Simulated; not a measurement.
# Ti2H: balancing the decomposition

All numbers below come from DFT PBE, scalar-relativistic, plane waves, PAW. Settings: cutoff 420 eV, Γ-centred meshes spaced at most about 0.3 Å⁻¹, and about 0.25 Å⁻¹ or finer for metals (2π included), Gaussian smearing. No spin polarisation.

Energies over the elements count from the elements' standard structures at the same level (H₂ as a molecule), with no fitted energy shifts.

All energies are static (0 K, no zero-point motion). With hydrogen, zero-point motion can shift formation energies by some tens of meV/atom.

A trial structure of Ti2H (reached from: random cell; relaxed: space group P-3m1 (No. 164), a = 2.963 Å, c = 4.767 Å) has a formation energy of -0.155 eV/atom. At its composition the lowest mixture among the elements and 7 reference phases computed alike (others may be missing) consists of these:

| phase | source | ΔE_f (eV/atom) |
| --- | --- | --- |
| Ti (solid) | element | -0.005 |
| TiH2 (I4/mmm) | Materials Project | -0.494 |

The lowest database cell of Ti (-0.005) lies slightly below the reference, hence the non-zero entry.

Task: Write the balanced decomposition and find its energy per atom, per formula unit and per mole of formula units.

Result: Balancing Ti and H gives 2 Ti2H → 3 Ti + TiH2. The left side holds 6 atoms, and the products take 3/6 (Ti) and 3/6 (TiH2) of them. The mixture therefore lies at 3/6 × (-0.005) + 3/6 × (-0.494) = -0.250 eV/atom. The reaction energy is -0.250 − (-0.155) = -0.095 eV/atom. Times 3 atoms that is -0.285 eV per Ti2H, and times 96.485 it is -27 kJ per mole of Ti2H. Decomposition is downhill, so the trial structure is unstable against this mixture.
